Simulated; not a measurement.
## BiF3-type RaCu3

Computed with an electronic-structure code (plane waves, PAW, 600 eV cutoff): PBE, scalar-relativistic, no spin polarisation, Γ-centred 8×8×8 mesh, 0.05 eV Gaussian smearing. The datasets are the program's generated set soft_2.

```
CELL_PARAMETERS angstrom
0.00000 3.61351 3.61351
3.61351 0.00000 3.61351
3.61351 3.61351 0.00000
ATOMIC_POSITIONS crystal
Ra 0.00000 0.00000 0.00000
Cu 0.50000 0.50000 0.50000
Cu 0.25000 0.25000 0.25000
Cu 0.75000 0.75000 0.75000
```

This is a trial structure made by placing the elements on a prototype's sites, so it needn't be the stable form.

Cell and atoms are those of this level's equilibrium.

The cell has space group Fm-3m (read at 0.01 Å). In it the stress is 0.00, 0.00, 0.00, 0.00, 0.00, 0.00 GPa and the largest force component 0.000 eV/Å. Each change below starts from this cell, without further relaxation. Stress is in GPa, positive in compression, in the order xx, yy, zz, yz, xz, xy; energies are counted from the cell above and are free energies with the smearing's entropy, which match forces and stress in a metal.

Problem. What happens when atom 3 (Cu) is moved by 0.05 Å along y?

Solution. The energy changes by 0.9 meV per cell, and the force on it along the shift is -0.0374 eV/Å (−F/u = 0.75 eV/Å²). Stress: 0.02, -0.01, 0.02, 0.00, -0.50, 0.00.
```
atom  Fx (eV/Å)      Fy     Fz
 Ra1      0.000   0.096  0.000
 Cu2      0.000  -0.030  0.000
 Cu3      0.000  -0.037  0.000
 Cu4      0.000  -0.029  0.000
```

Problem. One atom was moved along a Cartesian axis, and these forces appeared. Which atom, and about how far?
```
atom  Fx (eV/Å)      Fy     Fz
 Ra1      0.000   0.231  0.000
 Cu2      0.000  -0.071  0.000
 Cu3      0.000  -0.069  0.000
 Cu4      0.000  -0.090  0.000
```

Solution. Atom 4 (Cu) is moved by 0.12 Å along y; the energy changes by 5.4 meV per cell.

Problem. What stress follows from an engineering strain of 1 % in yy, atoms carried along?

Solution. -0.32, -0.36, -0.32, 0.00, 0.00, 0.00 GPa; the energy changes by 1.1 meV per cell.
The change of the stress over the strain gives a clamped-atom stiffness of about 37 GPa for this component, a secant value that lies under the elastic constant in tension and over it in compression, by several per cent for each per cent of strain.
In a harmonic crystal the energy would rise by V(½Cε² − σ₀ε), with σ₀ the stress of the unstrained cell, = 1.1 meV, which matches.

Problem. What stress follows from an engineering strain of 3 % in yy, atoms carried along?

Solution. -0.91, -1.05, -0.91, 0.00, 0.00, 0.00 GPa; the energy changes by 9.5 meV per cell.
The change of the stress over the strain gives a clamped-atom stiffness of about 35 GPa for this component, a secant value that lies under the elastic constant in tension and over it in compression, by several per cent for each per cent of strain.
In a harmonic crystal the energy would rise by V(½Cε² − σ₀ε), with σ₀ the stress of the unstrained cell, = 9.3 meV, which matches.

Spin–orbit coupling, which matters for such heavy elements, is left out.

Time and hardware: 5 timed runs behind this (PBE single point; inputs of 4 atoms) took 35 to 84 s of wall time each (median 62 s), on 2 threads (processor not recorded). The program was a development build.
